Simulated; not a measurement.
The relaxed structure here is a generated cell of As: the first start was made by placing the elements on the sites of a structure type, and the end was not matched to a known phase here, so it may be hypothetical. Known forms of As include space group No. 166.

The end point of a relaxation of As. Calculation: r2SCAN (plane waves to 500 eV, PAW, scalar-relativistic).

```
CELL_PARAMETERS angstrom
      5.37622     0.00000     0.00000
      0.00000     5.37622     0.00000
      0.00000     0.00000     5.37622
ATOMIC_POSITIONS crystal
  As 0.25000 0.00000 0.50000
  As 0.75000 0.00000 0.50000
  As 0.00000 0.50000 0.25000
  As 0.00000 0.50000 0.75000
  As 0.50000 0.25000 0.00000
  As 0.50000 0.75000 0.00000
  As 0.00000 0.00000 0.00000
  As 0.50000 0.50000 0.50000
```

### Question
Determine the symmetry and give the standard cell with its independent sites.

### Answer
Space group Pm-3n (No. 223); a = 5.376 Å, b = 5.376 Å, c = 5.376 Å, α = 90.00°, β = 90.00°, γ = 90.00°

```json
[
 {"atom": "As", "site": "6c", "symmetry": "-4m.2", "x": "0.0000", "y": "0.5000", "z": "0.2500"},
 {"atom": "As", "site": "2a", "symmetry": "m-3.", "x": "0.0000", "y": "0.0000", "z": "0.0000"}
]
```

### Question
Give the shortest distances between elements (the closest pairs, up to four, under 3.6 Å).

### Answer
As–As 2.69 Å.

```yaml
volume_per_atom: 19.42 Å³
density: 6.40 g/cm³
band_gap: no gap (metallic)
Density of states at the Fermi level: about 0.94 states/eV/atom (0.05 eV Fermi–Dirac broadening, 9×9×9 k-mesh)
```

No spin polarisation in the result.

The run could not lose the symmetry of its start, so the end can be a saddle point.

All atoms sit on sites fixed by symmetry, so only the cell could relax.
